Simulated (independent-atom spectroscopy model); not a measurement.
Calculated by the mixture rule from the Elam, Ravel and Sieber tables (narrow beam). Densities come from database cells, mostly DFT-relaxed, and some compounds are hypothetical. Photon energy 200 keV.

Q: Which material comes closest to a target of 0.28 for μ/ρ (cm²/g)?
A. Zr₂Zn₃Ga₃ (7.419 g/cm³)
B. LaMgCu₂ (5.812 g/cm³)
C. I (4.955 g/cm³)
D. CsYbCoS₃ (4.538 g/cm³)
E. Nd₂Ga₂Co₁₅ (8.596 g/cm³)
F. Hg₁₁I₂BrClO₄ (8.597 g/cm³)

A: B. The values are Zr₂Zn₃Ga₃ 0.1810; Nd₂Ga₂Co₁₅ 0.2232; LaMgCu₂ 0.2815; I 0.3663; CsYbCoS₃ 0.4172; Hg₁₁I₂BrClO₄ 0.8359.
